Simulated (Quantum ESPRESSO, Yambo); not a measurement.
**Quasiparticle gap of GaAlN2 at -1 % biaxial strain**

GaAlN2 is modelled in the tetragonal space group P-4m2 (No. 115), Pearson symbol tP4. Conventional cell: a = b = 3.112 Å, c = 4.472 Å, α = β = γ = 90.00°. N on 2g has 2 Al at 1.889 Å and 2 Ga at 1.943 Å (tetrahedral). Al on 1c is surrounded by 4 N at 1.889 Å (tetrahedral). Ga on 1a is surrounded by 4 N at 1.943 Å (tetrahedral). (Neighbours: up to the widest gap in distance over summed covalent radii, below 1.35, at either atom; cation-cation contacts left out.)

The PBEsol cell relaxed from Materials Project entry mp-1008556 was given a biaxial strain of -1 % along x and y, z relaxed, and the atoms were relaxed again.

Starting point: PBE (stringent potentials; Quantum ESPRESSO, PseudoDojo norm-conserving, 114 Ry, without SOC). G0W0 in Yambo: 4×4×4 Γ-centred k mesh, bands 5 to 197 and a 15 Ry block in the screening, 197 bands in G with the Bruneval-Gonze terminator, plasmon pole fitted at 27.2 eV.

```
Property                                          Value
----------------------------------------------  -------
PBE gap along the band path                     2.89 eV
PBE gap between the mesh's edge points (Γ → Γ)  2.89 eV
G0W0 gap between the same points                4.12 eV
```

```json
[
 {"k point": "Γ", "band": "VB", "E PBE (eV)": "0.00", "E QP (eV)": "-0.76", "shift (eV)": "-0.76", "Z": "0.79"},
 {"k point": "Γ", "band": "CB", "E PBE (eV)": "2.89", "E QP (eV)": "3.36", "shift (eV)": "0.47", "Z": "0.82"},
 {"k point": "M", "band": "VB", "E PBE (eV)": "-2.35", "E QP (eV)": "-3.38", "shift (eV)": "-1.03", "Z": "0.79"},
 {"k point": "M", "band": "CB", "E PBE (eV)": "3.29", "E QP (eV)": "3.56", "shift (eV)": "0.27", "Z": "0.84"},
 {"k point": "A", "band": "VB", "E PBE (eV)": "-3.25", "E QP (eV)": "-4.37", "shift (eV)": "-1.11", "Z": "0.79"},
 {"k point": "A", "band": "CB", "E PBE (eV)": "6.07", "E QP (eV)": "6.68", "shift (eV)": "0.60", "Z": "0.82"}
]
```

Energies count from the PBE valence-band maximum.

Convergence of the G0W0 settings was not tested.

Spin-orbit splittings are left out.

The structure is a Materials Project entry; no match was found in the copy of COD used, and its stability was not checked.
